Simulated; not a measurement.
Here is the system:

KBr:
```
CELL_PARAMETERS angstrom
      0.00000     3.35276     3.35276
      3.35276     0.00000     3.35276
      3.35276     3.35276     0.00000
ATOMIC_POSITIONS crystal
  K  0.00000 0.00000 0.00000
  Br 0.50000 0.50000 0.50000
```

This is the PBE-relaxed structure.

Q: All from DFT-PBE with PAW potentials, unless another level is named. Give the Born charges (a third of the trace).

A: K +1.14, Br -1.14 e.

Q: Give the Bader charges.

A: K +0.83, Br -0.83 e.

Q: Next, the static dielectric constant ε0 (ions relaxed, cell fixed)?

A: 5.69.

Q: Give the electronic dielectric constant ε∞ (DFPT).

A: 2.50.

Space group Fm-3m (rock salt). The cell was relaxed with PBE under the symmetry of its start; phonons on a q-mesh show no instability. Scalar-relativistic: spin–orbit coupling is off unless named, which matters more the heavier the elements.

Potentials: the later of the program's two PAW sets.
